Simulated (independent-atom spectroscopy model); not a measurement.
**X-ray reflectivity of Ga₂O₃ / SrTiO₃**

Simulated: specular X-ray reflectivity by Parratt recursion with Névot-Croce roughness and Henke factors; no beam divergence or background; θ is the grazing angle of incidence, not 2θ. Photon energy 10000 eV; layers from the top.

| layer | density (g/cm³) | thickness (nm) | roughness of its top (nm) |
| --- | --- | --- | --- |
| Ga₂O₃ | 5.77 | 16.1 | 0.56 |
| SrTiO₃ | 5.12 | substrate | 0.51 |

(θ (°), log₁₀ R): (0.100, -0.01), (0.150, -0.01), (0.200, -0.02), (0.250, -0.07), (0.300, -0.96), (0.350, -1.50), (0.400, -1.74), (0.450, -2.05), (0.500, -2.36), (0.550, -2.52), (0.600, -2.66), (0.650, -2.89), (0.700, -3.11), (0.750, -3.22), (0.800, -3.32), (0.850, -3.50), (0.900, -3.71), (0.950, -3.81), (1.000, -3.88), (1.050, -4.03), (1.100, -4.23), (1.150, -4.36), (1.200, -4.41), (1.250, -4.52), (1.300, -4.72), (1.350, -4.87), (1.400, -4.93), (1.450, -5.01), (1.500, -5.18), (1.550, -5.37), (1.600, -5.45), (1.650, -5.50), (1.700, -5.64), (1.750, -5.85), (1.800, -5.97), (1.850, -6.01), (1.900, -6.12), (1.950, -6.33), (2.000, -6.50), (2.050, -6.56), (2.100, -6.63), (2.150, -6.81), (2.200, -7.03), (2.250, -7.12), (2.300, -7.17), (2.350, -7.31), (2.400, -7.55), (2.450, -7.71), (2.500, -7.75), (2.550, -7.85)

The reflectivity stays below one half from 0.3° on. Away from its ends the grid shows no minima deeper than 0.02 in log₁₀ R, and log₁₀ R is -7.8 at 2.55°.
